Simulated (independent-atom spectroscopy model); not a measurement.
# Angle-resolved photoemission from 0.44 nm Be on SiO₂

Calculated: angle-resolved photoelectron peak ratio of a uniform film on a substrate, with effective attenuation lengths from TPP-2M inelastic mean free paths (nominal band gaps) corrected for elastic scattering by the single-scattering albedo, Dirac-Hartree-Slater cross sections, magic-angle geometry in the dipole approximation. Angles are from the surface normal. Film Be (1.81 g/cm³) on SiO₂ (2.2 g/cm³), photon energy 1486.7 eV, peaks Be 1s (film) and O 1s (substrate).

Attenuation lengths: 3.07 nm for the film peak in the film, 2.28 nm for the substrate peak in the film and 2.59 nm in the substrate.

The ratio is R = R∞·[1 − exp(−d/(L_f cos θ))]/exp(−d/(L_s cos θ)), with L_f and L_s the first two lengths and R∞ = 0.2161 the ratio of the bulk signals, which holds the third.

```
emission angle (°)  film/substrate ratio
                 0                0.0350
                10                0.0356
                20                0.0375
                30                0.0412
                40                0.0474
                45                0.0521
                50                0.0583
                55                0.0669
```
